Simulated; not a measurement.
Polymorphs of Ti₂N, each relaxed with plane-wave PAW r²SCAN:

A: anti-anatase (I4_1/amd)
a = b = 4.1282 Å, c = 8.8550 Å, α = β = γ = 90.00°

```tsv
atom	site	symmetry	x	y	z
Ti	8e	2mm.	0.0000	0.0000	0.2689
N	4b	-4m2	0.0000	0.0000	0.5000
```

B: anti-rutile (P4_2/mnm)
a = b = 4.935 Å, c = 3.023 Å, α = β = γ = 90.00°

```csv
atom,site,symmetry,x,y,z
Ti,4f,m.2m,0.2970,0.2970,0.0000
N,2a,m.mm,0.0000,0.0000,0.0000
```

Problem. Order them by energy per atom at 0 K (lowest first) at the level r²SCAN.

Solution. B (+0 meV/atom), A (+15 meV/atom)

Standing as an ambient phase not checked: A; B. All cells were relaxed under the symmetry of their starts (and spin orders); stability against distortions was not tested throughout. Rows with no word on spin ran without spin polarisation.

Energies hold the estimated change up to a 700 eV cutoff; steps of a few meV lie near the error of the meshes.

Potentials: the later of the program's two PAW sets.
